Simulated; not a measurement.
BeCd: course of a relaxation

These are results of DFT PBE, scalar-relativistic, plane waves, PAW, not measurements. (420 eV cutoff, 14×14×14 k-mesh, Gaussian smearing of 0.10 eV, no spin polarisation)

What was changed in MgCd: Mg → Be on all its sites, cell and atoms relaxed.

Command:

```bash
dft run input.yaml --threads 1 --pin off --max-ram 1331MiB --backend cpu --events-out ev --progress --plain --runs-dir out
```

Input:

```yaml
crystal:
  lattice:
    - [3.1306161521, 0.0, 0.0]
    - [0.0, 3.1306161521, 0.0]
    - [0.0, 0.0, 3.1306161521]
  atoms:
    - { symbol: Be, position: [0.5, 0.5, 0.5] }
    - { symbol: Cd, position: [0.0, 0.0, 0.0] }
basis:
  ecutwfc: 420
kpoints:
  mp_grid: { grid: [14, 14, 14] }
hamiltonian:
  xc: pbe
scf:
  occupations: { method: gaussian, width: 0.1 }
output:
  forces: true
  stress: true
  eigenvalues: true
relax:
  adjacent_minimum: "off"
  f_tol: 0.01
  max_steps: 60
  cell: { stress_tol: 0.1 }
```

F is the free energy. Steps run on the plane waves of an earlier cell, but the last one, and at times one on the way, on a freshly chosen basis, so a repeated geometry can differ a little in energy.

Steps:

```csv
step,F − F(1) (eV),largest force component (eV/Å),V (Å³/atom),P (GPa)
1,0.0000,0.000,15.341,-1.90
2,-0.0035,0.000,14.692,1.27
3,-0.0052,0.000,14.946,-0.06
4,-0.0049,0.000,14.946,-0.06
```

Relaxed structure:

```
CELL_PARAMETERS angstrom
3.10349 0.00000 0.00000
0.00000 3.10349 0.00000
0.00000 0.00000 3.10349
ATOMIC_POSITIONS crystal
Be 0.50000 0.50000 0.50000
Cd 0.00000 0.00000 0.00000
```

Symmetry: Pm-3m, No. 221, cubic system. The conventional cell has a = 3.103 Å, b = 3.103 Å, c = 3.103 Å, α = 90.00°, β = 90.00°, γ = 90.00°. Be (site symmetry m-3m) is surrounded by 8 Cd at 2.69 Å. Cd (site symmetry m-3m) has 8 Be at 2.69 Å as nearest neighbours.

The run converged. The run took about 15 core-seconds.